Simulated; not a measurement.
**Relaxing a structure of AlCu**

The start is a generated trial cell of AlCu in the AFLOW prototype AB_hR2_166_a_b (L1_1, as in CuPt). A full variable-cell relaxation at zero pressure is run with PBEsol (plane waves to 420 eV, PAW, scalar-relativistic). The first steps use a coarse 14×14×14 k-mesh.

The start:
```
CELL_PARAMETERS angstrom
      1.35136     0.78021     4.31168
     -1.35136     0.78021     4.31168
      0.00000    -1.56041     4.31168
ATOMIC_POSITIONS crystal
  Al 0.00000 0.00000 0.00000
  Cu 0.50000 0.50000 0.50000
```

```json
{
  "initial_pressure": "-3.3 GPa (negative: the cell is under tension)",
  "energy_released": "0.03 eV/atom",
  "volume_change": "-2.5 %, from 13.64 to 13.29 Å³/atom",
  "Shortest distances (start → end)": "The closest pairs of elements (up to four, under 3.6 Å), start → end: Al–Cu 2.66 → 2.58 Å; Al–Al 2.70 → 2.75 Å; Cu–Cu 2.70 → 2.75 Å",
  "band_gap_at_the_end": "zero (metallic)",
  "optimiser_moves": "7"
}
```

Final structure:

```cif
data_Al3Cu3
_chemical_formula_sum 'Al3 Cu3'
_space_group_name_H-M_alt 'R-3m :H'
_space_group_IT_number 166
_space_group_name_Hall '-R 3 2"'
_cell_length_a 2.74793
_cell_length_b 2.74793
_cell_length_c 12.19521
_cell_angle_alpha 90.000
_cell_angle_beta 90.000
_cell_angle_gamma 120.000
loop_
_atom_site_label
_atom_site_type_symbol
_atom_site_symmetry_multiplicity
_atom_site_Wyckoff_symbol
_atom_site_fract_x
_atom_site_fract_y
_atom_site_fract_z
_atom_site_occupancy
Al1 Al 3 a 0.00000 0.00000 0.00000 1
Cu1 Cu 3 b 0.00000 0.00000 0.50000 1
```
(The calculation used a cell of 2 atoms; values per cell refer to that cell.)

Final values are on a 20×20×20 k-mesh of the relaxed cell. No spin polarisation in the result.

The run could not lose the symmetry of its start; a randomly shaken copy of 4 atoms returns to this structure.

All atoms sit on sites fixed by symmetry, so only the cell could relax.

The relaxed structure here is a generated cell of AlCu: the first start was made by placing the elements on the sites of a structure type, and the end was not matched to a known phase here, so it may be hypothetical.
